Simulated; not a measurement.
A distorted cell of CaF₂ (fluorite):

```
CaF2
1.0
    0.00000     2.79174     2.79174
    2.79174     0.00000     2.79174
    2.79174     2.79174     0.00000
Ca F
1 2
Direct
  0.00000   0.00000   0.00000
  0.75000   0.75000   0.75000
  0.25000   0.25000   0.25000
```

The numbers are results of PBE (plane waves to 420 eV, PAW, scalar-relativistic), not measurements. k mesh 8×8×8 (Γ-centred), Fermi-Dirac smearing 0.05 eV. The energy includes the smearing's −TS. Stress and pressure are positive under compression. CaF2 was relaxed with its symmetry unable to fall. The relaxation of CaF2 began in Pca2_1 and ended in this group.

Q: Give the stress tensor in GPa and the pressure.

A: 
```
   -2.8      0.0      0.0
    0.0     -2.8      0.0
    0.0      0.0     -2.8
```
The pressure, a third of the trace, is -2.8 GPa.

Q: It is the relaxed cell scaled evenly to V/V₀ = 1.040, atoms relaxed where free. What is its energy relative to the relaxed cell?

A: 5.0 meV/atom.

(A scan under strain: stresses follow from slopes of the energy per volume, elastic moduli from its curvatures.)
